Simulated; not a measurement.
Si:
```yaml
crystal:
  lattice:
    - [3.83230, 0.00000, 0.00000]
    - [-1.91615, 3.31887, 0.00000]
    - [0.00000, 0.00000, 6.34087]
  atoms:
    - { symbol: Si, position: [0.33333, 0.66667, 0.06306] }
    - { symbol: Si, position: [0.66667, 0.33333, 0.93694] }
    - { symbol: Si, position: [0.66667, 0.33333, 0.56306] }
    - { symbol: Si, position: [0.33333, 0.66667, 0.43694] }
```

Relaxed with r²SCAN.

Decompose the optical modes at the zone centre into irreducible representations, and say which are infrared and Raman allowed.

Point group 6/mmm: Γ_opt = A1g + B1g + B2u + E1g + E2g + E2u. Infrared: none. Raman: A1g, E1g, E2g.

Assign frequencies (DFPT, r²SCAN in a plane-wave PAW code).

E2u 109, B1g 385, B2u 416, E2g 494, E1g 513, A1g 514 cm⁻¹.

Subscripts of B labels follow the axes of the standard setting.

Space group P6_3/mmc. The workflow started from a Materials Project entry (that database holds measured and hypothetical structures alike); the Crystallography Open Database copy checked does not list it. It is not the phase usual at ambient conditions (space group No. 227). The r²SCAN relaxation kept the symmetry of its start; phonons on a q-mesh show no instability.

Potentials: the earlier of the program's two PAW sets.
